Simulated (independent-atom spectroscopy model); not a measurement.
# RbTe: ion backscattering

Material: RbTe, density 4.389 g/cm³ (from a DFT-relaxed cell). Calculated for a thin film: kinematic factor at the mean atomic weight, Rutherford cross section in the laboratory frame with L'Ecuyer screening, area = atoms × cross section. Energy loss, isotope splitting and nuclear resonances are left out, resolution is ideal, and atoms about as light as the ion give no peak.

Conditions: 2 MeV ⁴He ions, scattering angle 150°.

```tsv
energy (keV)	assignment	relative intensity	kinematic factor	cross section (b/sr)
1679	Rb	50.7	0.8395	2.02
1779	Te	100.0	0.8895	3.98
```
